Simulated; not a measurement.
This cell of hypothetical Nb (diamond) is off equilibrium:

```yaml
crystal:
  lattice:
    - [0.00000, 2.87755, 2.95430]
    - [2.87755, 0.00000, 2.95430]
    - [2.87755, 2.87755, 0.00000]
  atoms:
    - { symbol: Nb, position: [0.25000, 0.25000, 0.25000] }
    - { symbol: Nb, position: [0.00000, 0.00000, 0.00000] }
```

Method: PBEsol (plane waves to 420 eV, PAW, scalar-relativistic). k mesh 14×14×14 (Γ-centred), Fermi-Dirac smearing 0.05 eV. The energy includes the smearing's −TS. Compression counts positive. With partly filled bands, the response to shear is sensitive to the k mesh, so small differences along c/a are uncertain. Nb is run without spin polarisation. Nb was placed on the diamond prototype; in this space group it isn't among the measured cells at hand, so it is a hypothetical phase, unless it forms under other conditions; the measured ambient cells at hand have space group No. 229. Nb was relaxed with its symmetry unable to fall.

### Question
Give the stress tensor in GPa and the pressure.

### Answer
```
   -0.9      0.0      0.0
    0.0     -0.9      0.0
    0.0      0.0      1.8
```
The pressure, a third of the trace, is 0.0 GPa.

### Question
It is the relaxed cell deformed to V/V₀ = 1.000, (c/a)/(c/a)₀ = 1.027, c along z, fractional positions held. What is its energy relative to the relaxed cell?

### Answer
-4 meV/atom.

(Under strain, the slope of the energy per volume gives the stress and its curvature an elastic modulus.)
